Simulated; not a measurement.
# Formation energy of AcP in the rocksalt structure

Computed with an electronic-structure code (plane waves, PAW, 600 eV cutoff): PBEsol, scalar-relativistic, no spin polarisation, 10×10×10 k-mesh, Gaussian smearing of 0.05 eV; PAW files: the program's generated set soft_2.

The structure was built from a prototype; whether the compound forms in it isn't claimed.

Symmetry: Fm-3m, No. 225, cubic system. Conventional cell: a = 6.223 Å, b = 6.223 Å, c = 6.223 Å, α = 90.00°, β = 90.00°, γ = 90.00°. Around Ac (site symmetry m-3m) lie 6 P at 3.11 Å. P (site symmetry m-3m) has 6 Ac at 3.11 Å as nearest neighbours. (Neighbours are counted to 15 % beyond the shortest distance.)

The elements were computed in their standard states with the same datasets, cutoff and functional (metals past bismuth relaxed, though not below 94.5 % of their measured volumes, the rest of the way estimated from pressure and bulk modulus). Total energies depend on the potentials used, so only differences within one code and one set of settings carry meaning.

Energy of the relaxed cell (2 atoms, smearing extrapolated to zero): -16601.332 eV. Elements, in eV/atom: Ac -15858.377, P -740.037.

Question: What is the formation energy?

Answer: [-16601.332 − (1 × -15858.377 + 1 × -740.037)] / 2 = -1.46 eV/atom, or -141 kJ per mole of atoms.

The value is for 0 K, without zero-point energy. A negative value shows stability against the elements alone, not against other compounds or structures.

Formal charges Ac³⁺, P³⁻ balance and leave closed shells on every ion, yet the run finds no gap: the anions' valence bands overlap the cations' empty bands by 0.1 eV on the mesh. Semilocal functionals make gaps too small, by up to about 1 eV in such compounds, so the real crystal may have a narrow gap or be a semimetal.

These numbers lack spin–orbit coupling.

Timing: 5 of the runs behind this (PBEsol single point; inputs of 2 atoms) took 1.7 to 5.5 s of wall time each (median 2 s), on 4 threads (processor not recorded). The program was a development build.
